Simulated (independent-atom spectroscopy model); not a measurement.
**Electron backscattering and penetration of SbS₂NCl₆**

Material: SbS₂NCl₆, density 2.614 g/cm³ (from a cell in the Crystallography Open Database). Simulated by single-scattering Monte Carlo in a thick homogeneous target (6000 tracks per energy, so values carry statistical noise): Dirac partial-wave elastic cross sections of free atoms and continuous slowing down by the Joy-Luo formula, without straggling or secondary electrons. Tracks are followed down to 3 % of the beam energy or 100 eV, whichever is larger.

Beam tilt 60° from the normal.

```
beam (keV)  backscatter coefficient  mean exit energy / beam energy  depth holding 99 % of tracks (nm)  median deposition depth (nm)  radius holding 90 % of exits (nm)
         2                     0.44                            0.71                                 75                            18                                 51
        10                     0.46                            0.75                                970                           250                                640
        25                     0.47                            0.77                               4500                          1200                               2900
```

Run: 1.1 s of CPU time on 1 thread of Intel(R) Xeon(R) Processor @ 2.60GHz (shared host), peak memory 0.87 GiB.
